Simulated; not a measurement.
Given:

Ca3SnO:
```yaml
crystal:
  lattice:
    - [4.81738, 0.00000, 0.00000]
    - [0.00000, 4.81738, 0.00000]
    - [0.00000, 0.00000, 4.81738]
  atoms:
    - { symbol: Ca, position: [0.50000, 0.00000, 0.50000] }
    - { symbol: Ca, position: [0.00000, 0.50000, 0.50000] }
    - { symbol: Ca, position: [0.50000, 0.50000, 0.00000] }
    - { symbol: Sn, position: [0.00000, 0.00000, 0.00000] }
    - { symbol: O, position: [0.50000, 0.50000, 0.50000] }
```

This is the r²SCAN-relaxed structure.

Problem. All from DFT-r²SCAN with PAW potentials, unless another level is named. Estimate the formation energy from the elements (no fitted shifts).

Solution. -1.80 eV/atom.

Problem. What about the band gap?

Solution. 0.14 eV (direct).

Problem. Give the valence-band maximum.

Solution. at Γ.

Space group Pm-3m (anti-perovskite). The first step of the workflow began from a Materials Project structure, measured or hypothetical; the Crystallography Open Database files this formula in space group No. 221, but the cells were not matched. Whether it is the stable phase at ambient conditions was not checked. Symmetry was held in the r²SCAN relaxation; whether a distortion lowers the energy is not shown. The references are the lowest solids computed at this level, not always the standard phases (solids in place of the gases). Spin–orbit coupling is left out wherever it is not named.

Potentials: the later of the program's two PAW sets.
